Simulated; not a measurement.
Total density of states per atom from r²SCAN in a plane-wave PAW code, in 0.25 eV bins, energy from the valence-band maximum:

(E (eV), states/eV/atom): (-7.85, 0.00); (-7.60, 0.00); (-7.35, 0.00); (-7.10, 0.00); (-6.85, 0.00); (-6.60, 0.00); (-6.35, 0.04); (-6.10, 0.85); (-5.85, 0.00); (-5.60, 0.00); (-5.35, 0.00); (-5.10, 0.00); (-4.85, 0.00); (-4.60, 0.00); (-4.35, 0.00); (-4.10, 0.00); (-3.85, 0.00); (-3.60, 0.74); (-3.35, 1.47); (-3.10, 0.45); (-2.85, 0.00); (-2.60, 0.00); (-2.35, 0.00); (-2.10, 0.91); (-1.85, 1.24); (-1.60, 0.44); (-1.35, 0.86); (-1.10, 2.25); (-0.85, 1.96); (-0.60, 1.65); (-0.35, 1.04); (-0.10, 2.09); (0.15, 0.00); (0.40, 0.00); (0.65, 0.00); (0.90, 0.00); (1.15, 0.00); (1.40, 0.00); (1.65, 0.00); (1.90, 0.00); (2.15, 0.00); (2.40, 0.00); (2.65, 0.00); (2.90, 0.00); (3.15, 0.00); (3.40, 0.00); (3.65, 0.00); (3.90, 0.00); (4.15, 0.00); (4.40, 0.00); (4.65, 0.00); (4.90, 0.00); (5.15, 0.00); (5.40, 0.00); (5.65, 0.00); (5.90, 0.00); (6.15, 0.00); (6.40, 0.00); (6.65, 0.00); (6.90, 0.00); (7.15, 0.00); (7.40, 0.01); (7.65, 0.04); (7.90, 0.06); (8.15, 0.11); (8.40, 0.21); (8.65, 0.33); (8.90, 0.13); (9.15, 0.00); (9.40, 0.00); (9.65, 0.00); (9.90, 0.00); (10.15, 0.00); (10.40, 0.00); (10.65, 0.00); (10.90, 0.11); (11.15, 0.39); (11.40, 0.26); (11.65, 0.37); (11.90, 0.69)

Q: Which compound is it?
A) CsSnBr3, cubic perovskite
B) K2GeF6, P-3m1 (K on 2d, Ge on 1a, F on 6i)
C) Mg2Ge, anti-fluorite
D) W2C, P-3m1 (C on 1a, W on 2d)

A: B, K2GeF6, P-3m1 (K on 2d, Ge on 1a, F on 6i). Top 1 eV of the valence band: F 2p 99 %. Bottom 1 eV of the conduction band: Ge 4s 34 %, K 4s 27 %, F 2p 23 %, F 2s 13 %. Projections are on Löwdin-orthogonalised atomic valence shells; empty p or d shells of many metals are not among them.

The first step of the workflow began from a Materials Project structure, measured or hypothetical; the Crystallography Open Database files this formula in space group No. 164, but the cells were not matched. Its standing as an ambient phase is unchecked. The cell was relaxed with r²SCAN under the symmetry of its start; whether a distortion lowers the energy is not shown. Scalar-relativistic: spin–orbit coupling is off unless named, which matters more the heavier the elements.

Potentials: the later of the program's two PAW sets.
